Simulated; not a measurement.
# Pa₂N in the antiCdI2 structure

Method: PBEsol, scalar-relativistic; collinear spin; PAW, 420 eV, 12×12×6 k-mesh, Gaussian smearing of 0.05 eV. The datasets are the program's generated set soft_2.

```cif
data_structure
_symmetry_space_group_name_H-M 'P-3m1'
_symmetry_Int_Tables_number 164
_cell_length_a 3.3060
_cell_length_b 3.3060
_cell_length_c 5.9563
_cell_angle_alpha 90.000
_cell_angle_beta 90.000
_cell_angle_gamma 120.000
_cell_volume 56.38
loop_
_atom_site_label
_atom_site_type_symbol
_atom_site_symmetry_multiplicity
_atom_site_Wyckoff_symbol
_atom_site_fract_x
_atom_site_fract_y
_atom_site_fract_z
_atom_site_occupancy
Pa1 Pa 2 d 0.33333 0.66667 0.24244 1
N1 N 1 a 0.00000 0.00000 0.00000 1
```

This is a trial structure made by placing the elements on a prototype's sites, so it needn't be the stable form.

Magnetic state: non-magnetic, site spin moments none.

The cell above was scaled in volume, and shape and atoms were relaxed at each volume within its symmetry. Energies are counted from the cell above.

```json
{"V (Å³/atom)": "18.04", "ΔE (meV/atom)": "11.3", "P (GPa)": "5.0"}
{"V (Å³/atom)": "18.42", "ΔE (meV/atom)": "2.7", "P (GPa)": "2.4"}
{"V (Å³/atom)": "18.79", "ΔE (meV/atom)": "0.0", "P (GPa)": "0.0"}
{"V (Å³/atom)": "19.17", "ΔE (meV/atom)": "2.5", "P (GPa)": "-2.1"}
{"V (Å³/atom)": "19.54", "ΔE (meV/atom)": "9.5", "P (GPa)": "-3.9"}
```

What do the points give for the equilibrium volume, the bulk modulus and its pressure derivative (third-order Birch–Murnaghan)?

V0 = 18.79 Å³/atom, B0 = 110 GPa, B0′ isn't fixed: the energies give 5.4, and a fit of the pressures differs by over 0.35.

B0·V0 = 110.3 GPa × 18.79 Å³ = 12.94 eV/atom sets the scale: near the minimum ΔE ≈ ½ B0 V0 x², with x = V/V0 − 1, and a pressure of 1.1 GPa squeezes the volume by about 1 %. At the ends of the curve: x = −4.0 % predicts 10.3 meV/atom and the run gives 11.3; x = +4.0 % predicts 10.4 meV/atom and the run gives 9.5. The curve is steeper than the parabola on the compressed side and flatter on the expanded side: the bulk modulus rises with pressure.

No spin–orbit coupling, a notable omission for heavy elements. The run wasn't fully tested for a lower electronic state. The starting moments died out; a magnetic state reached from other starts isn't excluded. The run is a metal.

Cost: 5 of the runs behind this (inputs of 3 atoms) took 18 to 29 s of wall time each (median 26 s), on 4 threads of Arm Neoverse V2. Launch command: `dft run input.yaml --threads 4 --pin off --max-ram 4096MiB --backend cpu --events-out ev --progress --plain --runs-dir out`. The hosts were shared, and the program was a development build.
